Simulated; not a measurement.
Ba₂CuBrO₂ single point

The input, for the program (plane waves, PAW):

```yaml
crystal:
  lattice:
    - [4.25814735, 2.458446, 19.5066317]
    - [-2.12907368, 1.229223, 9.75331585]
    - [0.0, -2.458446, 9.75331585]
  atoms:
    - { symbol: Ba, position: [0.37375, 0.7475, 0.7475] }
    - { symbol: Ba, position: [0.87375, 0.7475, 0.7475] }
    - { symbol: Ba, position: [0.12625, 0.2525, 0.2525] }
    - { symbol: Ba, position: [0.62625, 0.2525, 0.2525] }
    - { symbol: Cu, position: [0.25, 0.5, 0.5] }
    - { symbol: Cu, position: [0.75, 0.5, 0.5] }
    - { symbol: Br, position: [0.0, 0.0, 0.0] }
    - { symbol: Br, position: [0.5, 0.0, 0.0] }
    - { symbol: O, position: [0.2195, 0.439, 0.439] }
    - { symbol: O, position: [0.7195, 0.439, 0.439] }
    - { symbol: O, position: [0.2805, 0.561, 0.561] }
    - { symbol: O, position: [0.7805, 0.561, 0.561] }
kpoints:
  mp_grid: { grid: [3, 5, 5], shift: [0, 0, 0] }
  band_path:
    path:
      - [0.0, 0.0, 0.0]
      - [1.0, 0.5, 0.5]
      - [1.64548778, 0.17725588, 0.50000023]
      - [0.99999958, -0.17725594, 0.17725615]
      - [0.9999997, -1.0e-08, 1.6e-07]
      - [0.0, 0.0, 0.0]
      - [0.67725549, -0.33862799, 2.4e-07]
      - [1.32274368, -3.0e-08, 0.33862819]
      - [0.99999968, -3.0e-08, 0.50000019]
      - [0.0, 0.0, 0.0]
    npoints: 6
magnetization:
  spin_polarized: true
scf:
  occupations: { method: methfessel_paxton, width: 0.0205 }
  lower_state_search: "off"
  max_iter: 200
hamiltonian:
  pseudopotentials: { kind: paw }
  xc: r2scan
basis:
  ecutwfc: 500
  fft_grid_basis: typed
output:
  forces: true
  stress: true
  eigenvalues: true
  bader: true
  populations: true
  elf: true
  write_potential: true
  volumetric_format: npy
  dos:
    e_range: [-12, 8]
    de: 0.05
    projected: { site_lists: { Ba: [Ba], Br: [Br], Cu: [Cu], O: [O] } }
checkpoint:
  read: saved_state
```

The saved state is an earlier solution for the same cell, perhaps on another mesh. The state carries no moments; the state need not be the lowest.

Excerpt of what it printed:

```
SCF iter   1: F=—  Δρ=2.42e-3  dr2=5.75e-3  dr2_τ=1.17e-3  dr2_m=0.00e0  M=0.000 μB ∫|m|=0.000 μB  defer=1
SCF iter   2: F=—  S|Δr|=    0.00e0  Δρ=1.74e-3  dr2=2.71e-3  dr2_τ=1.36e-3  dr2_m=0.00e0  M=0.000 μB ∫|m|=0.000 μB  defer=17
SCF iter   3: F=—  S|Δr|=    0.00e0  Δρ=6.67e-4  dr2=1.07e-3  dr2_τ=1.63e-4  dr2_m=0.00e0  M=0.000 μB ∫|m|=0.000 μB  defer=17
SCF iter   4: F=—  S|Δr|=    0.00e0  Δρ=2.14e-4  dr2=3.08e-4  dr2_τ=1.25e-5  dr2_m=0.00e0  M=0.000 μB ∫|m|=0.000 μB  defer=17
SCF iter   5: F=—  S|Δr|=    0.00e0  Δρ=7.29e-5  dr2=5.15e-5  dr2_τ=5.47e-7  dr2_m=0.00e0  M=0.000 μB ∫|m|=0.000 μB  defer=17
SCF iter   6: F=—  S|Δr|=    0.00e0  Δρ=1.80e-5  dr2=4.36e-6  dr2_τ=2.28e-8  dr2_m=0.00e0  M=0.000 μB ∫|m|=0.000 μB  defer=17
SCF iter   7: F=—  S|Δr|=    0.00e0  Δρ=1.13e-5  dr2=1.29e-6  dr2_τ=6.25e-9  dr2_m=0.00e0  M=0.000 μB ∫|m|=0.000 μB  defer=17
SCF iter   8: F=—  S|Δr|=    0.00e0  Δρ=7.02e-6  dr2=5.03e-7  dr2_τ=3.19e-9  dr2_m=0.00e0  M=0.000 μB ∫|m|=0.000 μB  defer=17
SCF iter   9: F=—  S|Δr|=    0.00e0  Δρ=2.87e-6  dr2=1.02e-7  dr2_τ=8.59e-10  dr2_m=0.00e0  M=0.000 μB ∫|m|=0.000 μB  defer=17
SCF iter  10: F=-44997.1014 eV  S|Δr|=    0.00e0  Δρ=7.12e-7  dr2=5.56e-9  dr2_τ=1.31e-11  dr2_m=0.00e0  M=0.000 μB ∫|m|=0.000 μB
Magnetization: 0.0000 μB (58.0000 up, 58.0000 down)
Absolute magnetization: 0.0000 μB (∫|ρ↑−ρ↓|)
Spin contamination: 0.0000 ħ² per cell (⟨S²⟩ above its minimum at these occupations)
Per-site moments (μB) at R_I (Å): [(0.0, 1.0575), (0.0, 1.0575), (0.0, 1.0575), (0.0, 1.0575), (0.0, 0.7363), (0.0, 0.7363), (0.0, 1.4072), (0.0, 1.4072), (0.0, 0.7363), (0.0, 0.7363), (0.0, 0.7363), (0.0, 0.7363)]
Free energy (F): -44997.1014 eV
Harris-Foulkes:  -44997.1014 eV  (|F-HF|=1.94e-9)
Internal energy: -44997.1014 eV  (E = F + TS)
E sigma→0 (E₀):  -44997.1014 eV
Fermi energy:    7.7306 eV
--- Per-component energies (eV) ---
  E_band       = -1404.7502
  E_kinetic    = 2252.2318
  E_local      = -18487.1855  (includes V_loc(G=0)·N_el)
  E_nonlocal   = 1346.2283
  E_hartree    = 8093.1047
  E_xc         = -1595.6807
  E_vxc        = -1498.8020  (∫ρ·V_xc dr)
  E_paw        = -29541.9221  (= ΣΔE_a)
  E_vpaw       = -1290.2249  (= ΣTr[D̂ρ^β])
  E_aug_tail   = 0.0042  (compensation charges beyond the density's cutoff)
  E_vtau       = 86.7764  (kinetic-family band-sum trace: ∫τ·v_τ [+ j·A + Jᵃ·Aᵃ] dr)
  E_ewald      = -7063.1175
  E_core_change = -0.7647  (= ΣΔE_core)
  E_smearing   =  0.0000  (= −TS)
--- Forces (eV/Å), atoms counted from 1 ---
  atom   1  Ba     0.0000     0.0000     0.1939
  atom   2  Ba     0.0000     0.0000     0.1939
  atom   3  Ba     0.0000     0.0000    -0.1939
  atom   4  Ba     0.0000     0.0000    -0.1939
  atom   5  Cu     0.0000     0.0000     0.0000
  atom   6  Cu     0.0000     0.0000     0.0000
  atom   7  Br     0.0000     0.0000     0.0000
  atom   8  Br     0.0000     0.0000     0.0000
  atom   9  O      0.0000     0.0000    -0.1202
  atom  10  O      0.0000     0.0000    -0.1202
  atom  11  O      0.0000     0.0000     0.1202
  atom  12  O      0.0000     0.0000     0.1202
--- Stress (GPa, compression-positive) ---
        1.0787      -0.0004       0.0000
       -0.0004       1.0792       0.0000
        0.0000       0.0000       0.9136
  P = ⅓ Tr σ = 1.0238 GPa (10.238 kbar)
--- Löwdin populations: 12 sites ---
  site symbol       q [e]    m [muB]
     0     Ba      8.2879     0.0000
     1     Ba      8.2879     0.0000
     2     Ba      8.2879     0.0000
     3     Ba      8.2879     0.0000
     4     Cu     18.4965     0.0000
     5     Cu     18.4965     0.0000
     6     Br      7.6756     0.0000
     7     Br      7.6756     0.0000
     8      O      7.2711     0.0000
     9      O      7.2711     0.0000
    10      O      7.2711     0.0000
    11      O      7.2711     0.0000
  spilling = 0.0122 (of n_electrons = 116.0000)
--- Bader charges: 12 sites ---
  site symbol  charge [e]  shift [e]    m [muB]
     0     Ba      1.5250     0.0000     0.0000
     1     Ba      1.5250     0.0000     0.0000
     2     Ba      1.5250     0.0000     0.0000
     3     Ba      1.5250     0.0000     0.0000
     4     Cu      0.4325     0.0065     0.0000
     5     Cu      0.4325     0.0065     0.0000
     6     Br     -0.8022     0.0000     0.0000
     7     Br     -0.8022     0.0000     0.0000
     8      O     -1.3401     0.0033     0.0000
     9      O     -1.3401     0.0033     0.0000
    10      O     -1.3401     0.0033     0.0000
    11      O     -1.3401     0.0033     0.0000
```

Origin: a database entry at a rescaled volume. Caveats: the input typed no starting moments.

Time and hardware: the run behind this (12 atoms in its input) took 2.9 min on 2 threads (processor not recorded). The program was a development build.
